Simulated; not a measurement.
One crystal and one scan (frozen-phonon scan) at two levels, PBE (plane waves to 420 eV, PAW, scalar-relativistic) and LDA (plane waves to 420 eV, PAW, scalar-relativistic), each from its own relaxed cell and both on a Γ-centred 5 × 10 × 10 k mesh. The cell shown is that of PBE.

Relaxed SnS (rock salt):

```yaml
crystal:
  lattice:
    - [0.00000, 5.84874, 5.84874]
    - [2.92437, 0.00000, 2.92437]
    - [2.92437, 2.92437, 0.00000]
  atoms:
    - { symbol: Sn, position: [0.25000, 0.50000, 0.50000] }
    - { symbol: Sn, position: [0.75000, 0.50000, 0.50000] }
    - { symbol: S, position: [0.00000, 0.00000, 0.00000] }
    - { symbol: S, position: [0.50000, 0.00000, 0.00000] }
```

A phonon eigenvector at L = (0.5, 0.0, 0.0) is frozen into this cell: atom i moves by Q times the vector below, so Q is the largest atomic displacement, in Å. The cell is held. (q is in reciprocal vectors of the primitive cell; the cell shown is doubled to hold the pattern.)

| atom | x | y | z |
|---|---|---|---|
| Sn1 | -0.577 | 0.577 | 0.577 |
| Sn2 | 0.577 | -0.577 | -0.577 |

Atoms not listed stay in place.

SnS was relaxed with its symmetry unable to fall. The PBE relaxation of SnS began in P3_121 and ended in this group. This is one of several known forms of SnS; the measured ambient cells at hand have space group No. 62. In PBE the rock-salt cell is a saddle, held by symmetry: it has imaginary phonons at Γ and X, though not at L. With a gap this close to zero, energies and forces of such displacements can shift with the k mesh and the smearing. Percentages come from the unrounded values.

Results of PBE:

Lattice constant a (Å): 5.849
Harmonic wavenumber from the curvature (finite differences) (cm⁻¹ (negative: imaginary)): 138
Shape of the curve: a single well with its minimum at or next to zero displacement

Task: What does LDA give for the same quantities?

Result: 
```
quantity                                                                                    LDA        PBE − LDA
----------------------------------------------------------------------------------------  -----  ---------------
Lattice constant a (Å)                                                                    5.693  +0.156 (+2.7 %)
Harmonic wavenumber from the curvature (finite differences) (cm⁻¹ (negative: imaginary))    146        -8 (-5 %)
```

PBE gives the higher value for: lattice constant a. PBE gives the lower value for: harmonic wavenumber from the curvature. (PBE) At the k-points sampled, the filled and empty bands of rock-salt SnS come within about 0.03 eV of each other, without spin-orbit coupling; between those points they may touch, so this is an upper bound on the gap. Both give the same shape of the curve: a single well with its minimum at or next to zero displacement.

(A displaced cell: forces are minus the slopes of the energy, force constants its curvatures, and phonons follow from these.)
